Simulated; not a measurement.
Si:
```
CELL_PARAMETERS angstrom
     -3.30153     3.30153     3.30153
      3.30153    -3.30153     3.30153
      3.30153     3.30153    -3.30153
ATOMIC_POSITIONS crystal
  Si 0.20430 0.20430 0.20430
  Si 0.50000 0.00000 0.29570
  Si 0.29570 0.50000 0.00000
  Si 0.00000 0.29570 0.50000
  Si 0.79570 0.79570 0.79570
  Si 0.50000 0.00000 0.70430
  Si 0.70430 0.50000 0.00000
  Si 0.00000 0.70430 0.50000
```

Relaxed with PBEsol. Special points in fractions of this cell's reciprocal vectors: Γ (0.000, 0.000, 0.000); H (0.500, -0.500, 0.500); N (0.000, 0.000, 0.500); P (0.250, 0.250, 0.250).

**Question.** List the band energies nearest the Fermi level at these points for the unnamed program at the PBEsol level (PAW).

**Answer.** In eV from the Fermi level; about four levels below and three above (degenerate sets whole), none deeper than 8.9 eV; points with the same levels are listed once.

```
k                                below                above
-  -----------------------------------  -------------------
Γ  -4.19 -4.19 -4.19 -1.47 -1.47 -0.83       1.68 1.68 1.68
H              -2.65 -2.65 -2.65 -0.65       0.22 0.22 0.22
N              -2.16 -2.16 -1.33 -1.33  0.33 0.33 2.00 2.00
P              -3.16 -3.16 -3.16 -3.16  2.27 2.27 2.27 2.27
```

Space group Ia-3. The workflow started from an entry of the Crystallography Open Database (COD), which files this formula under 3 space groups. It is not the phase usual at ambient conditions (space group No. 227). The PBEsol relaxation kept the symmetry of its start; whether a distortion lowers the energy is not shown.

Potentials: the earlier of the program's two PAW sets. The files were generated under PBE; for other functionals the program regenerates the frozen cores, and for LDA and PBEsol the local potential too.
